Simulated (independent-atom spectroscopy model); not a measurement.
## K₂Mg₅Sn₃: electron backscattering and penetration

Material: K₂Mg₅Sn₃, density 3.212 g/cm³ (from a DFT-relaxed cell). Monte Carlo simulation with 6000 electron tracks, free-atom Dirac elastic cross sections and the Joy-Luo stopping power; no straggling, secondaries or channelling.

Beam tilt 30° from the normal.

```
beam (keV)  backscatter coefficient  mean exit energy / beam energy  depth holding 99 % of tracks (nm)  median deposition depth (nm)  radius holding 90 % of exits (nm)
         2                     0.35                            0.69                                 79                            23                                 42
         5                     0.34                            0.70                                310                            90                                170
        50                     0.38                            0.72                              13000                          3700                               7700
```

Run: 1.9 s of CPU time on 1 thread of Intel(R) Xeon(R) Processor @ 2.60GHz (shared host), peak memory 0.87 GiB.
